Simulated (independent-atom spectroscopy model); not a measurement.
# ScMn₂O₄: electron backscattering and penetration

Material: ScMn₂O₄, density 4.239 g/cm³ (from a DFT-relaxed cell). Monte Carlo simulation with 6000 electron tracks, free-atom Dirac elastic cross sections and the Joy-Luo stopping power; no straggling, secondaries or channelling.

Beam tilt 0° from the normal.

```
beam (keV)  backscatter coefficient  mean exit energy / beam energy  depth holding 99 % of tracks (nm)  median deposition depth (nm)  radius holding 90 % of exits (nm)
         3                     0.22                            0.65                                 92                            32                                 50
         5                     0.22                            0.65                                200                            72                                120
        30                     0.21                            0.64                               4200                          1500                               2600
```

Run: 1.3 s of CPU time on 1 thread of Intel(R) Xeon(R) Processor @ 2.60GHz (shared host), peak memory 0.87 GiB.
